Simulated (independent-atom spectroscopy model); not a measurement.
X-ray reflectivity of CuO / TiN / La₂O₃ / SiC

Model calculation of the specular X-ray reflectivity by Parratt recursion with Névot-Croce roughness and Henke factors; no beam divergence or background; θ is the grazing angle of incidence, not 2θ. Photon energy 6930.3 eV; layers from the top.

```tsv
layer	density (g/cm³)	thickness (nm)	roughness of its top (nm)
CuO	6.18	16.1	0.71
TiN	4.89	29.7	0.68
La₂O₃	5.75	15.3	0.8
SiC	3.21	substrate	0.97
```

```tsv
θ (°)	log₁₀ R
0.07	0.00
0.09	0.00
0.11	-0.01
0.13	-0.01
0.15	-0.01
0.17	-0.01
0.19	-0.01
0.21	-0.01
0.23	-0.02
0.25	-0.02
0.27	-0.02
0.29	-0.02
0.31	-0.03
0.33	-0.03
0.35	-0.05
0.37	-0.09
0.39	-0.17
0.41	-0.34
0.43	-0.54
0.45	-0.82
0.47	-1.12
0.49	-1.46
0.51	-1.59
0.53	-1.45
0.55	-1.60
0.57	-1.65
0.59	-1.50
0.61	-1.58
0.63	-1.84
0.65	-1.92
0.67	-1.94
0.69	-2.17
0.71	-2.39
0.73	-2.39
0.75	-2.53
0.77	-2.64
0.79	-2.43
0.81	-2.37
0.83	-2.54
0.85	-2.64
0.87	-2.48
0.89	-2.46
0.91	-2.67
0.93	-2.92
0.95	-2.90
0.97	-2.92
0.99	-3.15
1.01	-3.31
1.03	-3.24
1.05	-3.29
```

The reflectivity stays below one half from 0.41° on. Away from its ends the grid shows 5 minima deeper than 0.02 in log₁₀ R, and log₁₀ R is -3.3 at 1.05°.
